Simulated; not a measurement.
InP (zinc blende, F-43m) at seven volumes, LDA in a plane-wave PAW code, scaled uniformly. One row is withheld.

| V (Å³/atom) | P (GPa) | gap on the k-mesh (eV) |
|---|---|---|
| 22.499 | 8.36 | 1.08 |
| 23.240 | 5.09 | 0.91 |
| 23.982 | 2.34 | 0.74 |
| 24.724 | 0.01 | 0.58 |
| 25.465 | -1.96 | 0.42 |
| 26.207 | ? | ? |
| 26.949 | -5.02 | 0.11 |

Question: Fit the shown pressures and predict the withheld one.

Answer: P = (3/2)B₀(x^(7/2) − x^(5/2))[1 + (3/4)(B′ − 4)(x − 1)] with x = (V₀/V)^(2/3). Least squares on the six rows gives V₀ = 24.727 Å³/atom, B₀ = 71.1 GPa, B′ = 4.62. At V = 26.207, x = 0.9620 and P = -3.61 GPa. The run itself gave -3.62 GPa.

Question: Do the same for the gap.

Answer: A parabola in y = ln(V/V₀) gives E_g = 0.58 + (-5.4)y + (-1)y² eV; at y = 0.0581 that is 0.26 eV. The run gave 0.26 eV.

Symmetry was held in the LDA relaxation; of distortions, only those at the zone centre were tested. Scalar-relativistic: spin–orbit coupling is off unless named, which matters more the heavier the elements.

Potentials: the earlier of the program's two PAW sets. The files were generated under PBE; for other functionals the program regenerates the frozen cores, and for LDA and PBEsol the local potential too.
